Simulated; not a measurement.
Relaxed-ion elastic tensor of SiC (CsCl type, Pm-3m) in GPa (Voigt order), PBEsol in a plane-wave PAW code; density 3.70 g/cm³, 8.99 Å³ per atom.

```json
[
 {"": "1", "1": "269", "2": "142", "3": "142", "4": "0.0", "5": "0.0", "6": "0.0"},
 {"": "2", "1": "142", "2": "269", "3": "142", "4": "0.0", "5": "0.0", "6": "0.0"},
 {"": "3", "1": "142", "2": "142", "3": "269", "4": "0.0", "5": "0.0", "6": "0.0"},
 {"": "4", "1": "0.0", "2": "0.0", "3": "0.0", "4": "-75.3", "5": "0.0", "6": "0.0"},
 {"": "5", "1": "0.0", "2": "0.0", "3": "0.0", "4": "0.0", "5": "-75.3", "6": "0.0"},
 {"": "6", "1": "0.0", "2": "0.0", "3": "0.0", "4": "0.0", "5": "0.0", "6": "-75.3"}
]
```

**Question.** Is the crystal mechanically stable?

**Answer.** No: the smallest eigenvalue of C is -75.3 GPa.

The cell is a constructed one: a structure type filled with these elements; neither database checked (COD, Materials Project) lists it. It is not the phase usual at ambient conditions (space group No. 186, 216). The cell was relaxed with PBEsol under the symmetry of its start. At this level the phase is dynamically unstable (imaginary phonons). As this level gives no gap, shear constants depend on the k-mesh and smearing (Fermi–Dirac, 0.1 eV here).

Potentials: the earlier of the program's two PAW sets. The files were generated under PBE; for other functionals the program regenerates the frozen cores, and for LDA and PBEsol the local potential too.
